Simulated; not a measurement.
An unnamed-code run. Input:

Unnamed-code input:
```yaml
crystal:
  lattice:
    - [0.0, 2.0363343106, 2.0363343106]
    - [2.0363343106, 0.0, 2.0363343106]
    - [2.0363343106, 2.0363343106, 0.0]
  atoms:
    - { symbol: Ag, position: [0.0, 0.0, 0.0] }
kpoints:
  mp_grid: { grid: [17, 17, 17] }
basis: { xc_grid: 2 }
hamiltonian:
  xc: pbe
  dispersion: d3bj
  pseudopotentials: { kind: paw }
scf:
  occupations: { method: gaussian, width: 0.1 }
relax:
  f_tol: 0.002
  max_steps: 60
  cell: { stress_tol: 0.015 }
output: { eigenvalues: true }
```

Output (shortened):

```
Relaxation: its limit of steps is 60 (relax.max_steps)
Pseudopotentials: kind: paw
Pseudopotential: Ag, paw, valence charge 19
Functional definition: PBE
Crystal: 1 atoms, lattice volume = 16.888 Å³
Basis set: ecut = 420 eV, 331 PW (Γ), exchange–correlation on 40×40×40 points (8 copies of the dense FFT grid, shifted against one another)
Bands: 14, of which v1, the nominal top of the filled ones, is band 10 counted from 1 (9 counted from 0)
Symmetry: 48 space group operations
Space group: Fm-3m (ITA 225), of the structure as read, at distance tolerance 2.6e-5 Å
k-points: 165 of 4913
Initial wavefunctions: pseudopotential atomic-orbital guess
Eigensolver: davidson
Functional: x = pbe(κ = 0.804, μ = 0.2195149727645171), c = pbe(β = 0.06672455060314922)
SCF iter   1: F=—  HF=-7591.128985 eV  |F-HF|=—  |Δ(HF+E_count)|=         —  Δρ=8.48e-4  dr2=1.61e-5  ethr=1.77e-3  ⟨swp⟩=4.6  Hψ=11484  notcnv=0
all-band conjugate gradients solve this SCF's bands
preconditioner: auto → none
SCF iter   2: F=—  HF=-7591.129174 eV  |F-HF|=—  |Δ(HF+E_count)|=   1.88e-4  Δρ=4.73e-4  dr2=5.46e-6  ethr=8.49e-8  ⟨swp⟩=2.1  Hψ=5236  notcnv=0
SCF iter   3: F=—  HF=-7591.129215 eV  |F-HF|=—  |Δ(HF+E_count)|=   4.15e-5  Δρ=5.16e-5  dr2=3.83e-7  ethr=2.87e-8  ⟨swp⟩=2.0  Hψ=3176  notcnv=0
SCF iter   4: F=—  HF=-7591.129215 eV  |F-HF|=—  |Δ(HF+E_count)|=   6.68e-8  Δρ=4.77e-5  dr2=2.96e-7  ethr=2.01e-9  ⟨swp⟩=2.0  Hψ=3666  notcnv=0
iter 5 did not close the SCF: its close was put off for the readings that it lacked (scf_convergence_deferred on its scf_iter line)
SCF iter   5: F=-7591.129215 eV  HF=-7591.129215 eV  |F-HF|=2.76e-9  |Δ(HF+E_count)|=   8.48e-8  Δρ=5.14e-6  dr2=1.44e-9  ethr=1.56e-9  ⟨swp⟩=2.1  Hψ=3145  notcnv=0
SCF iter   6: F=-7591.129215 eV  HF=-7591.129215 eV  |F-HF|=5.73e-11  |Δ(HF+E_count)|=   2.79e-9  Δρ=6.62e-7  dr2=1.33e-11  ethr=7.58e-12  ⟨swp⟩=2.2  Hψ=7503  notcnv=0
SCF 1 converged in 6 iterations: F = -7591.129215 eV  dr2 = 1.33e-11
relax step   1: F+E_penalty+E_count = -7591.12921515 eV  Δ(F+E_penalty+E_count) = +0.000e0 eV  max|allowed force component| = 0.000e0 eV/Å  Δτ_max = 0.0000 Å  P = -0.001 GPa  Ω = 16.888 Å³  (6 SCF iters, dr2 threshold 1.00e-7 eV, accepted)
Crystal: 1 atoms, lattice volume = 16.888 Å³
Initial density: handed on by an earlier stage of this run
Initial wavefunctions: pseudopotential atomic-orbital guess (no wavefunctions were taken with the density)
iter 1 solved again at ethr=2.90e-9 eV; its pass at ethr=3.10e-3 eV (dr2=5.52e-7 eV) is discarded
SCF iter   1: F=—  HF=-7591.129214 eV  |F-HF|=—  |Δ(HF+E_count)|=         —  Δρ=6.59e-7  dr2=1.35e-11  ethr=2.90e-9  ⟨swp⟩=3.1  Hψ=18060  notcnv=0
preconditioner: auto → none
SCF iter   2: F=—  HF=-7591.129215 eV  |F-HF|=—  |Δ(HF+E_count)|=   1.08e-6  Δρ=3.37e-7  dr2=3.34e-12  ethr=7.12e-14 (applied; sched 1.00e-12)  ⟨swp⟩=2.7  Hψ=4414  notcnv=0
SCF iter   3: F=—  HF=-7591.129215 eV  |F-HF|=—  |Δ(HF+E_count)|=  1.46e-11  Δρ=1.05e-7  dr2=1.36e-12  ethr=1.00e-12  ⟨swp⟩=4.9  Hψ=9658  notcnv=0
SCF iter   4: F=-7591.129215 eV  HF=-7591.129215 eV  |F-HF|=1.82e-12  |Δ(HF+E_count)|=  2.73e-12  Δρ=2.15e-8  dr2=3.03e-14  ethr=1.00e-12  ⟨swp⟩=4.0  Hψ=6938  notcnv=0
SCF 2 converged in 4 iterations: F = -7591.129215 eV  dr2 = 3.03e-14
relax step   2: F+E_penalty+E_count = -7591.12921515 eV  Δ(F+E_penalty+E_count) = -2.728e-12 eV  max|allowed force component| = 0.000e0 eV/Å  Δτ_max = 0.0000 Å  P = -0.001 GPa  Ω = 16.888 Å³  stress off target by 9.59e-4 GPa  SCF on the basis re-selected at this cell (its energy is not comparable with the rows above)  (4 SCF iters)
basis re-selected at this cell: Δ(F+E_penalty+E_count) = -2.728e-12 eV, ΔP = +0.000 GPa vs the last step
SCF converged after 4 iterations
Stability not checked (too_few_readings)
Free energy (F): -7591.129215 eV
Harris-Foulkes:  -7591.129215 eV  (|F-HF|=1.82e-12)
Internal energy: -7591.126934 eV  (E = F + TS)
E sigma→0 (E₀):  -7591.128075 eV
Entropy (-TS):   -0.002281 eV (-2.281 meV/atom)
Fermi energy:    17.695857 eV
--- Per-component energies (eV) ---
  E_band       = -230.434710
  E_kinetic    = 527.696630
  E_local      = -2178.635012  (includes V_loc(G=0)·N_el)
  E_nonlocal   = 79.819879
  E_hartree    = 993.615819
  E_xc         = -185.172338
  E_vxc        = -235.324111  (∫ρ·V_xc dr)
  E_paw        = -3901.844620  (= ΣΔE_a)
  E_vpaw       = -411.224050  (= ΣTr[D̂ρ^β])
  E_aug_tail   = 0.000325  (compensation charges beyond the density's cutoff)
  E_ewald      = -2926.012701
  E_disp       = -0.594915  (pairwise vdW)
  E_smearing   = -0.002281  (= −TS)
  E_closure    = 0.000000  (closes the sum)
  Σ components = -7591.129215   (vs F -7591.129215, Δ=0.00e0)
  [band-id]    e_kinetic+e_local+e_nonlocal+2·e_hartree+e_vxc+e_vpaw+e_augmentation_tail = -230.434702   (vs E_band -230.434710, Δ=7.44e-6)
--- Forces (eV/Å), atoms counted from 1 ---
  atom   1  Ag     0.00000000     0.00000000     0.00000000
  max |Σ_I F_I| component: 0.0 eV/Å
--- Stress (GPa, compression-positive) ---
       -0.000959       0.000000       0.000000
        0.000000      -0.000959       0.000000
        0.000000       0.000000      -0.000959
  P = ⅓ Tr σ = -0.0010 GPa (-0.010 kbar)
  The stress holds the Pulay correction. Without it, at fixed plane waves, as pw.x and ABINIT print it: P = -0.0702 GPa
  The stress includes an estimate of the error left by incomplete SCF convergence (largest component  0.0000 GPa; it does not cover the PAW one-centre terms).
--- Band table (eV; the first three rows and the last of 165) ---
  k-point 0: bands = ["-74.4092", "-37.7969", "-37.7969", "-37.7969", "9.7318", "12.7611", "12.7611", "12.7611", "13.8175", "13.8175", "33.4876", "37.1230", "37.1230", "37.1230"]
  k-point 1: bands = ["-74.4086", "-37.8027", "-37.7978", "-37.7978", "9.8413", "12.7352", "12.7919", "12.7919", "13.8055", "13.8055", "33.5165", "36.2286", "37.1766", "37.1766"]
  k-point 2: bands = ["-74.4069", "-37.8193", "-37.8003", "-37.8003", "10.1559", "12.6772", "12.8702", "12.8702", "13.7837", "13.7837", "33.2328", "34.7802", "37.3088", "37.3088"]
  k-point 164: bands = ["-74.3853", "-37.9159", "-37.9056", "-37.8618", "11.8595", "12.3432", "12.6112", "13.8342", "14.8170", "22.6954", "24.0036", "24.9597", "26.1123", "39.7293"]
  band table: 14 of 14 bands, residual norms ≤ 1.0e-3 eV
--- Relaxed structure (1 steps of the walk, 1 accepted, 1 SCFs on fresh bases) ---
  F+E_penalty+E_count = -7591.12921515 eV   max|allowed force component| = 0.000e0 eV/Å   (the final SCF, on the basis selected at the relaxed cell)
to start a new deck from the relaxed geometry:
  cell:  # Å, volume = 16.8880 Å³
    - [0.0, 2.0363343106, 2.0363343106]
    - [2.0363343106, 0.0, 2.0363343106]
    - [2.0363343106, 2.0363343106, 0.0]
  atoms:
    - { symbol: Ag, position: [0.0, 0.0, 0.0] }
```

Cost: around 6 core-seconds (rough) on shared cores.

The cell was relaxed with PBE+D3(BJ) under the symmetry of its start. No spin polarisation was allowed. The pairwise dispersion correction was not fitted to metals. Scalar-relativistic: spin–orbit coupling is off unless named, which matters more the heavier the elements.

Potentials: the later of the program's two PAW sets.

The unnamed code is a plane-wave DFT program.
